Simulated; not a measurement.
In the unnamed program at the PBE+D3(BJ) level (PAW), MoS2 in the hexagonal phase (P6_3/mmc; Mo on 2b, S on 4f) relaxes to a = 3.156 Å, c = 12.128 Å. Mo has 6 nearest neighbours from 2.40 Å (trigonal prismatic); S has 3 nearest neighbours from 2.40 Å (trigonal pyramidal). Against the elements it lies at -0.93 eV/atom, with no fitted shifts.

The Kohn–Sham gap is 0.82 eV (indirect). The valence maximum lies at Γ and the conduction minimum on the K–Γ line, 44 % of the way from K (6 equivalent valleys). Gap from PBE+D3(BJ) with spin–orbit coupling: 0.81 eV. Electrons at the band edge weigh 0.48, 0.64, 0.83 mₑ (principal values). The hole mass is 0.67, 0.67, 0.90 mₑ (principal values).

An equation-of-state fit gives a bulk modulus of 39.6 GPa.

The workflow started from a Materials Project entry (that database holds measured and hypothetical structures alike). Its sites differ from those of the usual phase in this space group: another stacking or structure type. Symmetry was held in the PBE+D3(BJ) relaxation; its stability against distortions is not shown here. No spin polarisation was allowed. The references are the lowest solids computed at this level, not always the standard phases. Scalar-relativistic: spin–orbit coupling is off unless named, which matters more the heavier the elements.

Potentials: the earlier of the program's two PAW sets.
